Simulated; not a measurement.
**CmSe (CsCl-type structure)**

Level of theory: DFT, PBE with spin–orbit coupling, two-component spinors; plane waves to 420 eV with PAW datasets, Γ-centred 10×10×10 mesh, 0.05 eV Gaussian smearing; PAW files: the program's generated set soft_2.

```yaml
crystal:
  lattice:
    - [3.60170, 0.00000, 0.00000]
    - [0.00000, 3.60170, 0.00000]
    - [0.00000, 0.00000, 3.60170]
  atoms:
    - { symbol: Cm, position: [0.00000, 0.00000, 0.00000] }
    - { symbol: Se, position: [0.50000, 0.50000, 0.50000] }
```

This is a trial structure: such lanthanide and actinide compounds mostly take the rock-salt structure.

Magnetic state: ferromagnetic, site spin moments Cm 5.96 μB, along [001] (Cartesian), which lowers the symmetry.

**Question.** Which orbitals carry the states at the Fermi level, and how many states are there?

**Answer.** Within 0.1 eV of it: Cm 5f 68 %, Cm 6d 26 % (shares among the projected shells). The Fermi level sits on a steep edge: the density of states is 1.3, 2.3 and 4.4 states/eV per cell at −0.1, 0 and +0.1 eV.

Density of states (tetrahedra, averaged over 0.3 eV; states/eV per cell of 2 atoms; energy in eV from the Fermi level):

| E (eV) | DOS |
| --- | --- |
| -7.30 | 0.0 |
| -7.00 | 0.0 |
| -6.70 | 0.1 |
| -6.40 | 0.3 |
| -6.10 | 0.4 |
| -5.80 | 0.8 |
| -5.50 | 1.8 |
| -5.20 | 2.1 |
| -4.90 | 1.8 |
| -4.60 | 1.6 |
| -4.30 | 1.8 |
| -4.00 | 2.3 |
| -3.70 | 5.5 |
| -3.40 | 6.2 |
| -3.10 | 5.3 |
| -2.80 | 4.6 |
| -2.50 | 4.8 |
| -2.20 | 2.4 |
| -1.90 | 1.0 |
| -1.60 | 0.4 |
| -1.30 | 0.2 |
| -1.00 | 0.4 |
| -0.70 | 0.7 |
| -0.40 | 1.0 |
| -0.10 | 1.5 |
| 0.20 | 4.6 |
| 0.50 | 7.3 |
| 0.80 | 4.5 |
| 1.10 | 5.3 |
| 1.40 | 4.2 |
| 1.70 | 1.9 |
| 2.00 | 2.1 |
| 2.30 | 1.6 |
| 2.60 | 1.3 |
| 2.90 | 1.8 |
| 3.20 | 2.2 |
| 3.50 | 1.9 |
| 3.80 | 1.6 |
| 4.10 | 1.5 |
| 4.40 | 1.5 |
| 4.70 | 1.5 |
| 5.00 | 1.9 |
| 5.30 | 1.7 |
| 5.60 | 2.0 |
| 5.90 | 1.8 |

Of the 7.19 f electrons on Cm, 3.93 have j = 5/2 and 3.26 have j = 7/2, a share of 55 % in j = 5/2. Without spin–orbit coupling the share would be 6/14 = 43 %, in the jj limit 83 %, so the shell stands 29 % of the way to jj coupling; exchange, which aligns spins across both levels, holds it back.

Without a U the 5f levels of Cm lie too near the Fermi level, so their share of the states there, and what hangs on it, is overstated. Site moments are of spin, integrated over Gaussian weights of 0.5 Å, which gives about a tenth less on f atoms than spheres do. Only parallel moments were tried, so the real magnetic order may be another.

A lower state of the open shells can't be excluded.

On the Cm 5f shell the spin moment is 6.42 μB and the orbital moment 0.37 μB, parallel to it, 6.79 μB net (projected on atomic orbitals, along the moments' axis).

The run behind this (2 atoms in its input, 2 SCF iterations) took 2.4 min of wall time on 4 threads (processor not recorded). The program was a development build.
